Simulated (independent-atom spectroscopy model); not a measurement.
Calculated for a thin film: kinematic factor at the mean atomic weight, Rutherford cross section in the laboratory frame with L'Ecuyer screening, area = atoms × cross section. Energy loss, isotope splitting and nuclear resonances are left out, resolution is ideal, and atoms about as light as the ion give no peak. Conditions: 2 MeV ⁴He ions, scattering angle 170°.

Problem. Which composition gives this spectrum?

```csv
energy (keV),relative intensity
427,0.56
1527,59.6
1816,100.0
```

In this model the signal per atom, relative to the largest, is 0.00422 for the peak at 427, 0.163 for the peak at 1527, 1.00 for the peak at 1816.

A. HoCoB₄
B. HoCo₄B₄
C. Ho₃Co₁₁B₄
D. HoCo₃B₂

Solution. C. Assignments: 427 B, 1527 Co, 1816 Ho. Intensity over signal per atom gives B 0.56/0.00422 ≈ 130, Co 59.6/0.163 ≈ 370, Ho 100.0/1.00 ≈ 100, in the ratio 4 : 11 : 3.
